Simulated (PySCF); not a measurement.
A molecule has these computed properties:

```
Quantity                                                                                             Value
-----------------------------------------------------------------------------------------------  ---------
dipole moment (r2SCAN/def2-TZVP, PySCF; gas phase, geometry B3LYP-D3(BJ)/def2-SVP)                  1.98 D
mean static polarisability (r2SCAN/def2-TZVP, PySCF; gas phase, geometry B3LYP-D3(BJ)/def2-SVP)  100 bohr³
highest occupied level (PBE/def2-TZVP, PySCF; gas phase, geometry B3LYP-D3(BJ)/def2-SVP)          -6.58 eV
dipole moment (PBE/def2-TZVP, PySCF; gas phase, geometry B3LYP-D3(BJ)/def2-SVP)                     1.91 D
mean static polarisability (PBE/def2-TZVP, PySCF; gas phase, geometry B3LYP-D3(BJ)/def2-SVP)     103 bohr³
orbital gap (PBE/def2-TZVP, PySCF; gas phase, geometry B3LYP-D3(BJ)/def2-SVP)                      4.41 eV
orbital gap (r2SCAN/def2-TZVP, PySCF; gas phase, geometry B3LYP-D3(BJ)/def2-SVP)                   4.96 eV
highest occupied level (r2SCAN/def2-TZVP, PySCF; gas phase, geometry B3LYP-D3(BJ)/def2-SVP)       -6.89 eV
```

Task: Which substance is it?
(A) CH3FI2Si (SMILES C[Si](F)(I)I)
(B) BrF4Ta (SMILES [F][Ta]([F])([F])([F])[Br])
(C) C5H4F2 (SMILES FC1=C(F)CC=C1)
(D) C5H7F (SMILES CC1=CC[C@@H]1F)

Result: A, CH3FI2Si (SMILES C[Si](F)(I)I). The others differ: C5H4F2 (SMILES FC1=C(F)CC=C1) has mean static polarisability 56.7 bohr³ (PBE/def2-TZVP, PySCF) and highest occupied level -5.27 eV (PBE/def2-TZVP, PySCF); BrF4Ta (SMILES [F][Ta]([F])([F])([F])[Br]) has mean static polarisability 61.1 bohr³ (PBE/def2-TZVP, PySCF; gas phase, geometry PBE-D3(BJ)/def2-SVP) and highest occupied level -8.75 eV (PBE/def2-TZVP, PySCF; gas phase, geometry PBE-D3(BJ)/def2-SVP); C5H7F (SMILES CC1=CC[C@@H]1F) has mean static polarisability 60.2 bohr³ (PBE/def2-TZVP, PySCF) and orbital gap 5.20 eV (PBE/def2-TZVP, PySCF).
